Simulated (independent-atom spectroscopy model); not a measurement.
## X-ray reflectivity of VO₂ / InP

Calculated: specular X-ray reflectivity by Parratt recursion with Névot-Croce roughness and Henke factors; no beam divergence or background; θ is the grazing angle of incidence, not 2θ. Photon energy 10000 eV; layers from the top.

```tsv
layer	density (g/cm³)	thickness (nm)	roughness of its top (nm)
VO₂	4.25	33.7	0.33
InP	4.81	substrate	0.47
```

```
θ (°)  log₁₀ R
 0.07    -0.01
 0.09    -0.01
 0.11    -0.02
 0.13    -0.02
 0.15    -0.03
 0.17    -0.04
 0.19    -0.05
 0.21    -0.07
 0.23    -0.15
 0.25    -0.64
 0.27    -0.92
 0.29    -1.24
 0.31    -1.33
 0.33    -1.49
 0.35    -1.71
 0.37    -1.83
 0.39    -1.88
 0.41    -2.00
 0.43    -2.16
 0.45    -2.27
 0.47    -2.30
 0.49    -2.36
 0.51    -2.48
 0.53    -2.61
 0.55    -2.66
 0.57    -2.68
 0.59    -2.74
 0.61    -2.85
 0.63    -2.95
 0.65    -2.99
 0.67    -3.00
 0.69    -3.06
 0.71    -3.16
 0.73    -3.25
 0.75    -3.27
 0.77    -3.28
 0.79    -3.33
 0.81    -3.42
 0.83    -3.50
 0.85    -3.52
 0.87    -3.52
 0.89    -3.57
 0.91    -3.65
 0.93    -3.73
 0.95    -3.75
 0.97    -3.75
 0.99    -3.79
 1.01    -3.86
 1.03    -3.94
 1.05    -3.97
 1.07    -3.96
 1.09    -3.99
 1.11    -4.06
 1.13    -4.13
 1.15    -4.16
 1.17    -4.16
 1.19    -4.18
 1.21    -4.24
 1.23    -4.31
 1.25    -4.35
```

The reflectivity stays below one half from 0.25° on. Away from its ends the grid shows no minima deeper than 0.02 in log₁₀ R, and log₁₀ R is -4.4 at 1.25°.
